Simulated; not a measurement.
The relaxed structure here is a generated cell of NbAs: the first start was made by a random draw of sites in a space group, and the end was not matched to a known phase here, so it may be hypothetical.

One stationary structure of NbAs. Space group P6/mmm (No. 191). Computed with PBE (plane waves to 420 eV, PAW, scalar-relativistic).

```xyz
2
Lattice="2.9311 0.0000 0.0000 -1.4656 2.5384 0.0000 0.0000 0.0000 5.2304" Properties=species:S:1:pos:R:3 pbc="T T T"
As     0.0000     0.0000     2.6152
Nb     0.0000     0.0000     0.0000
```

Volume per atom: 19.46 Å³
Band gap: zero (metallic)
Density of states at the Fermi level: about 0.86 states/eV/atom (0.05 eV Fermi–Dirac broadening, 18×18×9 k-mesh)
Shortest distances: As–Nb 2.62 Å; As–As 2.93 Å; Nb–Nb 2.93 Å
k-mesh: 18×18×9

The run was made without spin polarisation, so it does not test for magnetism.

The run could not lose the symmetry of its start: the end is stationary, and may be a saddle point rather than a minimum.

All atoms sit on sites fixed by symmetry, so only the cell could relax.
